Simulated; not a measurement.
Here is the system:

IrPt:
```cif
data_IrPt
_chemical_formula_sum 'Ir1 Pt1'
_space_group_name_H-M_alt 'Pm-3m'
_space_group_IT_number 221
_space_group_name_Hall '-P 4 2 3'
_cell_length_a 3.09670
_cell_length_b 3.09670
_cell_length_c 3.09670
_cell_angle_alpha 90.000
_cell_angle_beta 90.000
_cell_angle_gamma 90.000
loop_
_atom_site_label
_atom_site_type_symbol
_atom_site_symmetry_multiplicity
_atom_site_Wyckoff_symbol
_atom_site_fract_x
_atom_site_fract_y
_atom_site_fract_z
_atom_site_occupancy
Ir1 Ir 1 a 0.00000 0.00000 0.00000 1
Pt1 Pt 1 b 0.50000 0.50000 0.50000 1
```

This is the PBEsol-relaxed structure.

Task: All from PBEsol in a plane-wave PAW code, unless another level is named. Give the density of states at the Fermi level.

Result: 1.8 states/eV per atom (mean over ±0.08 eV).

Task: What about the formation energy from the elements (no fitted shifts)?

Result: 0.42 eV/atom.

The start of the workflow was typed in or built on a structure type; neither database checked (COD, Materials Project) lists it. Whether it is the stable phase at ambient conditions was not checked. The cell was relaxed with PBEsol under the symmetry of its start. At this level the phase is mechanically unstable. The run is not spin-polarised. Its formation energy is positive at this level, so this hypothetical CsCl-type cell is also unstable against separation into the elements. The references are the lowest solids computed at this level, not always the standard phases. Spin–orbit coupling is left out wherever it is not named.

Potentials: the earlier of the program's two PAW sets. The files were generated under PBE; for other functionals the program regenerates the frozen cores, and for LDA and PBEsol the local potential too.
